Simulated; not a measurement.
A starting guess for Ce:

```yaml
crystal:
  lattice:
    - [0.00000, 2.58000, 2.58000]
    - [2.58000, 0.00000, 2.58000]
    - [2.58000, 2.58000, 0.00000]
  atoms:
    - { symbol: Ce, position: [0.00000, 0.00000, 0.00000], spin: 1.0 }
```

Q: What pressure does plane-wave PAW r²SCAN find here?

A: -1.4 GPa.

Q: Cell and atoms are relaxed under the start's symmetry. What changes?

A: The volume shrinks by 25.9 % and the energy changes by -132 meV/atom; space group Fm-3m. Structure at the end of this first relaxation, on an 11×11×11 k-mesh:
```yaml
crystal:
  lattice:
    - [0.00000, 2.33480, 2.33480]
    - [2.33480, 0.00000, 2.33480]
    - [2.33480, 2.33480, 0.00000]
  atoms:
    - { symbol: Ce, position: [0.00000, 0.00000, 0.00000] }
```

The cell was relaxed with r²SCAN under the symmetry of its start. The run began spin-polarised and ended without moments, so the changes in volume and energy may include a change of magnetic state. A magnetic state with a larger volume, like that of γ-Ce, may lie lower in r²SCAN; this run doesn't rule it out. The 4f shell is in the valence. No Hubbard U is applied. Spin–orbit coupling is left out wherever it is not named.

Potentials: the earlier of the program's two PAW sets. The files were generated under PBE; for other functionals the program regenerates the frozen cores, and for LDA and PBEsol the local potential too.
